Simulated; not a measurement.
Problem. Each is relaxed and computed with an electronic-structure code at the r²SCAN level (PAW). Which is the only one with a gap?
A) LaSiPt, I4_1md (La on 4a, Si on 4a, Pt on 4a)
B) GeTePt, P2_13 (Ge on 4a, Te on 4a, Pt on 4a)
C) EuSiPt, P2_13 (Eu on 4a, Si on 4a, Pt on 4a)
D) Ti2AlGe3, Amm2 (Pearson symbol oS12)

Solution. B, GeTePt, P2_13 (Ge on 4a, Te on 4a, Pt on 4a). GeTePt: gap 0.37 eV (indirect); EuSiPt: metal; LaSiPt: metal; Ti2AlGe3: metal. Caveat: open 4f shells can settle in a state that is not the lowest. Spin orders computed, not proven ground states: EuSiPt, P2_13 (Eu on 4a, Si on 4a, Pt on 4a) ferromagnetic. Standing as an ambient phase not checked: GeTePt, P2_13 (Ge on 4a, Te on 4a, Pt on 4a); EuSiPt, P2_13 (Eu on 4a, Si on 4a, Pt on 4a); LaSiPt, I4_1md (La on 4a, Si on 4a, Pt on 4a); Ti2AlGe3, Amm2 (Pearson symbol oS12). Perhaps an ordered model of a mixed-site phase: Ti2AlGe3, Amm2 (Pearson symbol oS12). All cells were relaxed under the symmetry of their starts (and spin orders); stability against distortions was not tested throughout. Rows with no word on spin ran without spin polarisation. No Hubbard U is applied. Spin–orbit coupling is left out wherever it is not named.

Potentials: the later of the program's two PAW sets.
